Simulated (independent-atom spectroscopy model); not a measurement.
# YbAl₂: photoelectron survey

Material: YbAl₂, density 5.949 g/cm³ (from a DFT-relaxed cell). Simulated survey. Each area is atoms × Dirac-Hartree-Slater cross section × dipole angular factor (unpolarised light) × TPP-2M mean free path, with flat transmission and tabulated elemental binding energies, so there are no chemical shifts. The TPP-2M gap parameter is set to 0, which shortens the paths if the solid is an insulator. Listed are full shells bound by more than 14 eV, with kinetic energy above 150 eV and area above 1 % of the strongest (a doublet is listed only if both partners pass the cuts on binding and kinetic energy, and then whole if its stronger partner passes 1 %); Auger lines and the 2s levels of N, O and F are left out, and shallow levels are bands in real solids.

Input settings:

```yaml
task: "xps"
elements: ["Yb", "Al"]
counts: [1, 2]
density: 5.949   # g/cm^3
photon_energy: 1486.7   # eV
source_analyser_angle: 54.7   # deg
valence_electrons: 14
tpp_gap_parameter: 0.0   # eV
```

Conditions: photon energy 1486.7 eV, 54.7° between source and analyser.

```tsv
binding energy (eV)	assignment	relative intensity
24.1	Yb 5p3/2	8.0
30.3	Yb 5p1/2	3.8
52.0	Yb 5s	4.1
72.6	Al 2p	14.0
117.8	Al 2s	19.4
182.4	Yb 4d5/2	100.0
191.2	Yb 4d3/2	69.1
339.7	Yb 4p3/2	52.2
388.7	Yb 4p1/2	21.8
480.5	Yb 4s	17.6
```

Task: How do the shares of the listed intensity compare with the atomic fractions?

Result: Yb: 89.2 % of the intensity, 33.3 % of the atoms; Al: 10.8 % of the intensity, 66.7 % of the atoms. Subshell cross sections and mean free paths differ from peak to peak.
